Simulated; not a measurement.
KSn4Se8:
```yaml
crystal:
  lattice:
    - [7.72537, 0.00000, 0.00000]
    - [-3.86268, 6.69036, 0.00000]
    - [0.00000, 0.00000, 7.99191]
  atoms:
    - { symbol: Se, position: [0.33601, 0.16800, 0.79924] }
    - { symbol: Se, position: [0.33333, 0.66667, 0.80046] }
    - { symbol: Se, position: [0.83200, 0.16800, 0.79924] }
    - { symbol: Se, position: [0.83200, 0.66399, 0.79924] }
    - { symbol: Sn, position: [0.00000, 0.00000, 0.00000] }
    - { symbol: Sn, position: [0.00000, 0.50000, 0.00000] }
    - { symbol: Sn, position: [0.50000, 0.00000, 0.00000] }
    - { symbol: Sn, position: [0.50000, 0.50000, 0.00000] }
    - { symbol: Se, position: [0.16800, 0.33601, 0.20076] }
    - { symbol: Se, position: [0.16800, 0.83200, 0.20076] }
    - { symbol: Se, position: [0.66667, 0.33333, 0.19954] }
    - { symbol: Se, position: [0.66399, 0.83200, 0.20076] }
    - { symbol: K, position: [0.00000, 0.00000, 0.50000] }
```

Relaxed with PBE+D3(BJ). Special points in fractions of this cell's reciprocal vectors: Γ (0.000, 0.000, 0.000); M (0.500, 0.000, 0.000); K (0.333, 0.333, 0.000); A (0.000, 0.000, 0.500); L (0.500, 0.000, 0.500); H (0.333, 0.333, 0.500).

Task: List the band energies nearest the Fermi level at these points for DFT-PBE+D3(BJ) with PAW potentials.

Result: In eV from the Fermi level; about four levels below and three above (degenerate sets whole), none deeper than 8.9 eV; points with the same levels are listed once.

```
k                                below                     above
-  -----------------------------------  ------------------------
Γ        -1.11 -1.11 -0.32 -0.31 -0.31       0.11 2.06 2.88 2.88
M              -1.67 -1.60 -1.18 -1.12            0.67 0.74 0.74
K        -1.97 -1.97 -1.52 -1.50 -1.50       0.57 1.02 1.05 1.05
A        -1.10 -1.10 -0.38 -0.33 -0.33  0.67 1.96 2.96 2.96 2.96
L              -1.69 -1.63 -1.16 -1.14            0.68 0.71 0.80
H  -1.90 -1.90 -1.90 -1.74 -1.65 -1.65            0.76 1.01 1.01
```

Space group P-3m1. The cell is a constructed one: a structure type filled with these elements; neither database checked (COD, Materials Project) lists it. Its standing as an ambient phase is unchecked. The PBE+D3(BJ) relaxation kept the symmetry of its start; whether a distortion lowers the energy is not shown. With an odd number of electrons in the cell and no spin polarisation, the count alone makes it a metal. Spin–orbit coupling is left out wherever it is not named.

Potentials: the later of the program's two PAW sets.
